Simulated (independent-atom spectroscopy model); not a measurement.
# X-ray reflectivity of WSe₂ / BN / GaN

Model calculation of the specular X-ray reflectivity by Parratt recursion with Névot-Croce roughness and Henke factors; no beam divergence or background; θ is the grazing angle of incidence, not 2θ. Photon energy 6930.3 eV; layers from the top.

```
layer  density (g/cm³)  thickness (nm)  roughness of its top (nm)
 WSe₂             7.99            13.3                       0.33
   BN             1.83            6.64                       0.67
  GaN             6.15       substrate                       0.66
```

```csv
θ (°),log₁₀ R
0.1,-0.02
0.15,-0.02
0.2,-0.04
0.25,-0.05
0.3,-0.07
0.35,-0.16
0.4,-0.14
0.45,-0.30
0.5,-0.75
0.55,-2.44
0.6,-1.54
0.65,-1.38
0.7,-1.62
0.75,-2.00
0.8,-2.18
0.85,-2.32
0.9,-2.79
0.95,-3.07
1,-2.49
1.05,-2.28
1.1,-2.35
1.15,-2.72
1.2,-3.70
1.25,-3.66
1.3,-3.02
1.35,-2.91
1.4,-3.06
1.45,-3.37
1.5,-3.60
1.55,-3.62
1.6,-3.72
1.65,-3.97
1.7,-3.95
1.75,-3.69
1.8,-3.57
1.85,-3.66
1.9,-4.00
1.95,-4.57
2,-4.46
2.05,-4.11
```

The reflectivity stays below one half from 0.5° on. Away from its ends the grid shows 6 minima deeper than 0.02 in log₁₀ R, and log₁₀ R is -4.1 at 2.05°.
